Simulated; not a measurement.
Single sheet of AlCl₃ (a trial structure of the MX3 type):

```
CELL_PARAMETERS angstrom
5.94990 0.00000 0.00000
-2.97495 5.15277 0.00000
0.00000 0.00000 32.00000
ATOMIC_POSITIONS crystal
Al 0.33333 0.66667 0.50000
Al 0.66667 0.33333 0.50000
Cl 0.35813 0.00000 0.54173
Cl 0.00000 0.35813 0.54173
Cl 0.64187 0.64187 0.54173
Cl 0.64187 0.00000 0.45827
Cl 0.00000 0.64187 0.45827
Cl 0.35813 0.35813 0.45827
```

These are results of an electronic-structure code, DFT PBE+D3(BJ), scalar-relativistic, plane waves, PAW, not measurements. Settings: cutoff 420 eV, Γ-centred mesh 6×6×1 on the computed 16-atom cell, Gaussian smearing of 0.02 eV; no spin polarisation. No periodic images along c.

Two copies are stacked at this cell; shifts count in fractions of a and b, turns are about the origin, and heights relax. Binding counts from two free sheets, negative where bound; one atom of each layer keeps its place in the plane.

(1) What binding, spacing and gap does each stacking have?

## Answers

(1)
```csv
stacking,binding (meV/Å²),centre to centre (Å),between outer atoms (Å),gap (mesh and path)
"Upper layer shifted by (0, 0)",-10.5,5.95,3.29,5.34 eV
"Upper layer shifted by (0.333, 0.667)",-11.0,5.89,3.22,5.46 eV
"Upper layer shifted by (0.5, 0)",-9.3,6.14,3.46,5.35 eV
"Upper layer turned by 180 degrees and shifted by (0, 0)",-8.3,6.34,3.67,5.39 eV
"Upper layer turned by 180 degrees and shifted by (0.333, 0.667)",-8.5,6.32,3.65,5.45 eV
"Upper layer turned by 180 degrees and shifted by (0.5, 0)",-10.2,6.00,3.32,5.35 eV
```

Wall-clock times, where recorded: PBE+D3(BJ) cell relaxation (8 atoms), 22 s on 2 threads of Intel Xeon Platinum 8488C (Sapphire Rapids); PBE+D3(BJ) relaxation (6 runs, 16 atoms), 2.5 to 8 min each on 2 threads of AMD EPYC 7R43 (Zen 3). Launch command: `dft run input.yaml --threads 2 --pin off --max-ram 5120MiB --backend cpu --events-out ev --progress --plain --runs-dir out`. Each time covers all that its run computed. The hosts were shared with other jobs. The program was a development build.
